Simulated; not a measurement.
**PaBi (rocksalt structure)**

Method: PBE+U (U_eff = 3 eV on Pa 5f), scalar-relativistic; collinear spin; PAW, 420 eV, Γ-centred 8×8×8 mesh, 0.05 eV Gaussian smearing; PAW files: the program's generated set soft_2.

```yaml
crystal:
  lattice:
    - [0.00000, 3.27769, 3.27769]
    - [3.27769, 0.00000, 3.27769]
    - [3.27769, 3.27769, 0.00000]
  atoms:
    - { symbol: Pa, position: [0.50000, 0.50000, 0.50000] }
    - { symbol: Bi, position: [0.00000, 0.00000, 0.00000] }
```

The cell was built from a prototype; rock salt is the usual structure of such lanthanide and actinide compounds.

Magnetic state: ferromagnetic, site spin moments Pa 1.65; Bi -0.05 μB.

The geometry was relaxed with PBE+U and stays fixed; the gap of the first row includes a band path, the others are on their meshes. A negative pressure means that the level wants a smaller cell.

```tsv
level	k-mesh	gap (eV)	P (GPa)	largest spin moment (μB)	f electrons (Löwdin)
PBE+U (U_eff = 3 eV on Pa 5f)	8×8×8	metal	0.0	1.65	1.91
```

Question: Give the gap, the largest spin moment and the pressure for PBE+U (U_eff = 3 eV on Pa 5f) with spin–orbit coupling, moments started along [001] (8×8×8).

Answer: Gap zero (metallic), pressure -0.4 GPa, largest spin moment 0.43 μB. On the Pa 5f shell the spin moment is 0.54 μB and the orbital moment 1.56 μB, opposed to it, 1.02 μB net (projected on atomic orbitals, along the moments' axis).

Question: Give the gap, the largest spin moment and the pressure for PBE+U (U_eff = 6 eV on Pa 5f) (8×8×8).

Answer: Gap zero (metallic), pressure 2.3 GPa, largest spin moment 1.80 μB.

Question: And under PBE+U (U_eff = 1 eV on Pa 5f) (8×8×8): gap, the largest spin moment, pressure?

Answer: Gap zero (metallic), pressure -2.7 GPa, largest spin moment 1.43 μB.

**Why the levels differ.**

To first order a pressure P at this geometry moves the equilibrium volume by ΔV/V ≈ P/B0, with B0 = 51 GPa from PBE+U's equation of state: PBE+U (U_eff = 6 eV on Pa 5f) 2.31/51.2 = +4.5 %, about 36.8 Å³/atom; PBE+U (U_eff = 1 eV on Pa 5f) −2.73/51.2 = −5.3 %, about 33.3 Å³/atom; PBE+U (U_eff = 3 eV on Pa 5f) with spin–orbit coupling −0.43/51.2 = −0.8 %, about 34.9 Å³/atom (from 35.21). These are estimates, not relaxations.

From U = 1 to 6 eV on Pa the pressure goes from -2.7 to 2.3 GPa, the crystal stays metallic, and the largest spin moment goes from 1.43 to 1.80 μB. A larger U localises the open shell and takes it out of the bonding, so the cell wants to grow.

Site moments are integrated over atomic spheres, and over Gaussian weights of 0.5 Å with spin–orbit coupling, which catches less, so rows with and without it don't compare exactly; the coupling itself also lowers spin moments.

A U this large suits insulating oxides and halides; in metallic or weakly ionic compounds it tends to overlocalise the f shell and to swell the cell, often by several per cent. Moments, order and f weight that it makes in a metal aren't predictions.

Open d and f shells can converge to several self-consistent states; this is the one that the run reached.

Pressures are a third of the stress tensor's trace.

Cost: 11 of the runs behind this (inputs of 2 atoms) took 17 to 66 s of wall time each (median 21 s), on 2 threads (processor not recorded). Of these: PBE+U single point (9 runs), 17 to 24 s each; PBE+U single point with spin-orbit coupling, 66 s. The times give a sense of scale, and aren't a controlled comparison. The program was a development build.
